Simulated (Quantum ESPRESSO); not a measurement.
Field gradients of TeO2 from PBE PAW (JTH datasets; density from pw.x of a modified build of Quantum ESPRESSO, gradients reconstructed from it by a script). The input of pw.x:

```
&CONTROL
  calculation = 'scf'
  prefix = 'x'
  pseudo_dir = './pseudo'
  outdir = './out'
  tprnfor = .true.
/
&SYSTEM
  ibrav = 0
  nat = 24
  ntyp = 2
  ecutwfc = 45
  ecutrho = 180
  occupations = 'fixed'
  nbnd = 76
/
&ELECTRONS
  conv_thr = 1e-11
/
ATOMIC_SPECIES
Te 127.600 Te.GGA_PBE-JTH.UPF
O 15.999 O.GGA_PBE-JTH.UPF
CELL_PARAMETERS angstrom
    5.417540000000     0.000000000000     0.000000000000
    0.000000000000     5.626800000000     0.000000000000
    0.000000000000     0.000000000000    12.310440000000
ATOMIC_POSITIONS crystal
Te     0.522980000000     0.120260000000     0.383550000000
Te     0.477020000000     0.879740000000     0.616450000000
Te     0.977020000000     0.879740000000     0.883550000000
Te     0.022980000000     0.120260000000     0.116450000000
Te     0.022980000000     0.379740000000     0.616450000000
Te     0.977020000000     0.620260000000     0.383550000000
Te     0.477020000000     0.620260000000     0.116450000000
Te     0.522980000000     0.379740000000     0.883550000000
O      0.720670000000     0.411930000000     0.334840000000
O      0.279330000000     0.588070000000     0.665160000000
O      0.779330000000     0.588070000000     0.834840000000
O      0.220670000000     0.411930000000     0.165160000000
O      0.220670000000     0.088070000000     0.665160000000
O      0.779330000000     0.911930000000     0.334840000000
O      0.279330000000     0.911930000000     0.165160000000
O      0.720670000000     0.088070000000     0.834840000000
O      0.358380000000     0.666050000000     0.972540000000
O      0.641620000000     0.333950000000     0.027460000000
O      0.141620000000     0.333950000000     0.472540000000
O      0.858380000000     0.666050000000     0.527460000000
O      0.858380000000     0.833950000000     0.027460000000
O      0.141620000000     0.166050000000     0.972540000000
O      0.641620000000     0.166050000000     0.527460000000
O      0.358380000000     0.833950000000     0.472540000000
K_POINTS automatic
4 4 2 0 0 0
```
Geometry: a computed entry of the Materials Project; it was not checked against measured cells. It is TeO2 in Pbca; whether this form has been observed was not checked. Stability against distortions was not tested. Forces on the atoms reach 1.72 eV/Å at this level.

Vzz is the sum of three terms, each taken along its main axis: the smooth valence density, the ions (nucleus and frozen core) with the augmentation charges of all other spheres, and the all-electron minus smooth density in the atom's own sphere. The split hangs on the datasets.  Cores are frozen. Against all-electron runs on small test molecules, this scheme's |Vzz| missed by −2 to +6 % on O. Te had no test against all-electron runs. Spin–orbit coupling is left out, a limit on Te.

| site | smooth valence density | ions and other spheres | own sphere | Vzz (a.u.) |
|---|---|---|---|---|
| Te (atoms 1, 2, 3, 4, 5, 6, …) | 0.025 | -0.073 | (withheld) | (withheld) |
| O1 (atoms 9, 10, 11, 12, 13, 14, …) | 0.002 | 0.353 | (withheld) | (withheld) |
| O2 (atoms 17, 18, 19, 20, 21, 22, …) | 0.210 | 0.091 | (withheld) | (withheld) |

What belongs in the gaps?


- Te (atoms 1, 2, 3, 4, 5, 6, …), own sphere: -4.797
- Te (atoms 1, 2, 3, 4, 5, 6, …), Vzz (a.u.): -4.845
- O1 (atoms 9, 10, 11, 12, 13, 14, …), own sphere: 1.023
- O1 (atoms 9, 10, 11, 12, 13, 14, …), Vzz (a.u.): 1.377
- O2 (atoms 17, 18, 19, 20, 21, 22, …), own sphere: 0.907
- O2 (atoms 17, 18, 19, 20, 21, 22, …), Vzz (a.u.): 1.208
